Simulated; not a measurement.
Cd: from a starting cell to a relaxed one

The start is a generated cell, Cd built in the AFLOW prototype A_tI8_139_h (as in C). The cell and all atomic positions are relaxed at zero pressure with r2SCAN (plane waves to 500 eV, PAW, scalar-relativistic). The first steps use a coarse 10×10×10 k-mesh.

Initial structure:
```
Cd
1.0
   -3.35146     3.35146     1.92408
    3.35146    -3.35146     1.92408
    3.35146     3.35146    -1.92408
Cd
4
Direct
  0.17916   0.17916   0.35832
  0.82084   0.17916   0.00000
  0.17916   0.82084   0.00000
  0.82084   0.82084   0.64168
```

Problem. How large is the pressure on the unrelaxed cell, and of which sign?

Solution. +43.8 GPa (positive: the cell is compressed).

Problem. Which atoms feel the largest initial force, and how large is it?

Solution. 0.07 eV/Å, on Cd1, Cd2, Cd3, Cd4 (atoms numbered as listed).

Problem. What symmetry does the relaxed structure have?

Solution. The space group goes from I4/mmm (No. 139) to Pm-3m (No. 221); the end is AFLOW prototype A_cP1_221_a (A_h), with 1 atom in the primitive cell.

Problem. By how much does the energy per atom fall from start to end?

Solution. 1.43 eV/atom.

Problem. How does the volume change?

Solution. +18.1 %, from 21.61 to 25.53 Å³/atom.

Problem. Is the relaxed structure metallic? Give its gap.

Solution. No gap (metallic).

Problem. Write out the relaxed structure.

Solution. 
```cif
data_Cd
_chemical_formula_sum 'Cd1'
_space_group_name_H-M_alt 'Pm-3m'
_space_group_IT_number 221
_space_group_name_Hall '-P 4 2 3'
_cell_length_a 2.94470
_cell_length_b 2.94470
_cell_length_c 2.94470
_cell_angle_alpha 90.000
_cell_angle_beta 90.000
_cell_angle_gamma 90.000
loop_
_atom_site_label
_atom_site_type_symbol
_atom_site_symmetry_multiplicity
_atom_site_Wyckoff_symbol
_atom_site_fract_x
_atom_site_fract_y
_atom_site_fract_z
_atom_site_occupancy
Cd1 Cd 1 b 0.50000 0.50000 0.50000 1
```

Final values are on a 16×16×16 k-mesh of the relaxed cell. No spin polarisation in the result.

The run could not lose the symmetry of its start, so the end can be a saddle point.

The relaxed structure here is a generated cell of Cd: the first start was made by placing the elements on the sites of a structure type, and the end was not matched to a known phase here, so it may be hypothetical. Known forms of Cd include space group No. 194.
